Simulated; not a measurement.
Problem. Ca (bcc (W type), space group No. 229) is relaxed with LDA (plane waves, PAW). What lattice parameters of the conventional cell result?

Solution. a = 4.217 Å.

Space group Im-3m (bcc (W type)). This is a known high-temperature phase of the composition, computed here at zero pressure and temperature. The cell was relaxed with LDA under the symmetry of its start; whether a distortion lowers the energy is not shown.

Potentials: the later of the program's two PAW sets.
